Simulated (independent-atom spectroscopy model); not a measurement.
TbB₄Mo: X-ray fluorescence

Material: TbB₄Mo, density 7.756 g/cm³ (from a DFT-relaxed cell). Calculated with the Sherman equation for a thick sample under monochromatic light: primary fluorescence only, ideal detector. Only a fixed set of main lines is modelled (Kα, Kβ; from Sc Lℓ, Lη, Lα, Lβ1-4,6,15, Lγ1-3; from Gd Mα and Mβ, which are rough), and Siegbahn partners within 80 eV are merged at their weighted mean. Lines under 1 keV or 0.3 % are left out.

Conditions: 59.54 keV photons, incidence 45°, take-off 45° from the surface.

| energy (keV) | assignment | relative intensity | depth (μm) |
| --- | --- | --- | --- |
| 6.269 | Tb Lα1,2 | 1.2 | 4.1 |
| 6.977 | Tb Lβ1 | 0.85 | 5.4 |
| 17.374 | Mo Kα2 | 2.8 | 18 |
| 17.479 | Mo Kα1 | 5.5 | 19 |
| 19.601 | Mo Kβ1,3 | 1.8 | 24 |
| 43.744 | Tb Kα2 | 54.7 | 63 |
| 44.482 | Tb Kα1 | 100.0 | 64 |
| 50.228 | Tb Kβ3 | 12.0 | 73 |
| 50.384 | Tb Kβ1 | 23.4 | 73 |
| 51.702 | Tb Kβ2 | 8.2 | 75 |

The depth is the 1/e sampling depth of each line in this geometry.

No peak is listed for B: its lines are not excited, lie outside the range or fall under the cut.
